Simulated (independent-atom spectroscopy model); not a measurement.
# X-ray reflectivity of Nb₂O₅ / SrTiO₃

Simulated: specular X-ray reflectivity by Parratt recursion with Névot-Croce roughness and Henke factors; no beam divergence or background; θ is the grazing angle of incidence, not 2θ. Photon energy 17479.3 eV; layers from the top.

```
 layer  density (g/cm³)  thickness (nm)  roughness of its top (nm)
 Nb₂O₅             4.19            8.01                       0.32
SrTiO₃             5.12       substrate                       0.58
```

```
θ (°)  log₁₀ R
  0.1    -0.01
 0.15    -0.76
  0.2    -2.07
 0.25    -2.13
  0.3    -2.43
 0.35    -2.91
  0.4    -3.41
 0.45    -3.50
  0.5    -3.51
 0.55    -3.69
  0.6    -4.02
 0.65    -4.33
  0.7    -4.38
 0.75    -4.40
  0.8    -4.54
 0.85    -4.79
  0.9    -5.01
 0.95    -5.08
    1    -5.13
 1.05    -5.25
  1.1    -5.44
 1.15    -5.61
  1.2    -5.70
 1.25    -5.78
  1.3    -5.90
 1.35    -6.06
  1.4    -6.20
 1.45    -6.31
  1.5    -6.41
 1.55    -6.53
  1.6    -6.66
 1.65    -6.80
  1.7    -6.91
 1.75    -7.03
  1.8    -7.15
 1.85    -7.28
  1.9    -7.41
 1.95    -7.54
    2    -7.66
 2.05    -7.79
```

The reflectivity stays below one half from 0.15° on. Away from its ends the grid shows no minima deeper than 0.02 in log₁₀ R, and log₁₀ R is -7.8 at 2.05°.
